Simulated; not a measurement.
Input:

FeAs2:
```cif
data_As4Fe2
_chemical_formula_sum 'Fe2 As4'
_space_group_name_H-M_alt 'Pnnm'
_space_group_IT_number 58
_space_group_name_Hall '-P 2 2n'
_cell_length_a 5.30333
_cell_length_b 5.98875
_cell_length_c 2.88668
_cell_angle_alpha 90.000
_cell_angle_beta 90.000
_cell_angle_gamma 90.000
loop_
_atom_site_label
_atom_site_type_symbol
_atom_site_symmetry_multiplicity
_atom_site_Wyckoff_symbol
_atom_site_fract_x
_atom_site_fract_y
_atom_site_fract_z
_atom_site_occupancy
Fe1 Fe 2 a 0.00000 0.00000 0.00000 1
As1 As 4 g 0.17902 0.36104 0.00000 1
```

This is the PBE-relaxed structure.

Question: All from plane-wave PAW PBE, unless another level is named. Give the smallest direct gap on the standard path.

Answer: 0.49 eV.

Question: What about the band gap?

Answer: 0.27 eV (indirect).

Question: And the electron effective mass?

Answer: 0.86, 1.6, 5.0 mₑ (principal values).

Question: And the formation energy from the elements (no fitted shifts)?

Answer: -0.26 eV/atom.

Question: Next, the weight of the valence-edge state by species (Voronoi cells)?

Answer: Fe 77 %, As 23 %.

Question: Next, the weight of the conduction-edge state by species (Voronoi cells)?

Answer: Fe 83 %, As 17 %.

The workflow started from an entry of the Crystallography Open Database (COD). Its standing as an ambient phase is unchecked. The cell was relaxed with PBE under the symmetry of its start; its stability against distortions is not shown here. The workflow began spin-polarised and lost its moments. The references are the lowest solids computed at this level, not always the standard phases. Spin–orbit coupling is left out wherever it is not named.

Potentials: the later of the program's two PAW sets.
